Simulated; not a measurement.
**Energy landscape near a CaPb structure**

Computed with an electronic-structure code, DFT PBEsol, scalar-relativistic, plane waves, PAW.

Settings: cutoff 420 eV, Γ-centred mesh 12×12×10 on the computed 2-atom cell, Gaussian smearing of 0.10 eV; no spin polarisation.

Reference cell:

```yaml
crystal:
  lattice:
    - [3.56664, 0.00000, 0.00000]
    - [0.00000, 3.56664, 0.00000]
    - [0.00000, 0.00000, 4.62751]
  atoms:
    - { symbol: Ca, position: [0.00000, 0.00000, 0.00000] }
    - { symbol: Pb, position: [0.50000, 0.50000, 0.50000] }
```

Each variant moves atoms of this cell by the vectors given, if any (Å), and then applies a symmetric strain (tensor components, Cartesian axes). The reference cell isn't relaxed at this level. Energies are per atom at zero smearing, counted from the lowest variant. Pressure is positive in compression.

1. strain (xx yy zz yz xz xy, %) -3.95 -3.95 5.05 0.00 0.00 0.00
2. strain (xx yy zz yz xz xy, %) 0.93 0.93 3.93 0.00 0.00 0.00
3. strain (xx yy zz yz xz xy, %) 3.81 3.81 0.81 0.00 0.00 0.00

| result | ΔE (meV/atom) | P (GPa) |
| --- | --- | --- |
| A | 15.9 | -3.37 |
| B | 2.1 | -2.90 |
| C | 0.0 | -0.13 |

Problem. Which variant gave which result?

Solution. A is 3, B is 2, C is 1. The pressure falls as the cell grows: from the smallest volume to the largest the variants are 1, 2, 3.

Spin–orbit coupling is left out, which can shift energies with elements as heavy as these.

Run times: 3 timed runs behind this (PBEsol single point; inputs of 2 atoms) needed 14 to 21 s of wall time each, on one thread (processor not recorded). Launch command: `dft run input.yaml --threads 1 --pin off --max-ram 1331MiB --backend cpu --events-out ev --progress --plain --runs-dir out`. The program was a development build.
